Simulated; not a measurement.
An input:

Input:
```yaml
crystal:
  lattice:
    - [2.9910014027, 0.0, 0.0]
    - [-1.4955007013, 2.5902831975, 0.0]
    - [0.0, 0.0, 4.8952168655]
  atoms:
    - { symbol: Li, position: [0.3333333333, 0.6666666667, 0.25] }
    - { symbol: Li, position: [0.6666666667, 0.3333333333, 0.75] }
kpoints:
  mp_grid: { grid: [16, 16, 9] }
  band_path:
    path:
      - [[0.0, 0.0, 0.0], [0.5, 0.0, 0.0], [0.3333333333, 0.3333333333, 0.0], [0.0, 0.0, 0.0], [0.0, 0.0, 0.5], [0.5, 0.0, 0.5], [0.3333333333, 0.3333333333, 0.5], [0.0, 0.0, 0.5]]  # Γ-M-K-Γ-A-L-H-A
      - [[0.5, 0.0, 0.5], [0.5, 0.0, 0.0]]  # L-M
      - [[0.3333333333, 0.3333333333, 0.5], [0.3333333333, 0.3333333333, 0.0]]  # H-K
    npoints: 12
basis: { xc_grid: 2 }
hamiltonian:
  xc: lda
  pseudopotentials: { kind: paw }
scf:
  n_extra_bands: 8
  convergence: { dr2_threshold: 0.0000000001 }
  occupations: { method: gaussian, width: 0.1 }
checkpoint: { write: metal.run }
output:
  forces: true
  stress: true
  eigenvalues: true
  cutoff_correction: 700 eV
  dos:
    e_range: [-15.0, 12.0]
    de: 0.05
    nscf_kmesh: { grid: [24, 24, 13] }
    projected: { site_lists: { cell: [Li] } }
```

**Question.** How many symmetry operations and irreducible k-points will the run report?

**Answer.** 24 operations, 150 of 2304 k-points.

**Question.** With a cutoff of 420 eV, how many plane waves at Γ?

**Answer.** 713.

It took around 12 core-seconds (rough) on shared server cores.

Space group P6_3/mmc (hcp (Mg type)). The first step of the workflow began from a Materials Project structure, measured or hypothetical; the Crystallography Open Database files this formula in space group No. 194, but the cells were not matched. It is not the phase usual at ambient conditions (space group No. 229). The LDA relaxation kept the symmetry of its start; whether a distortion lowers the energy is not shown.

Potentials: the later of the program's two PAW sets.

The program is a plane-wave DFT code.
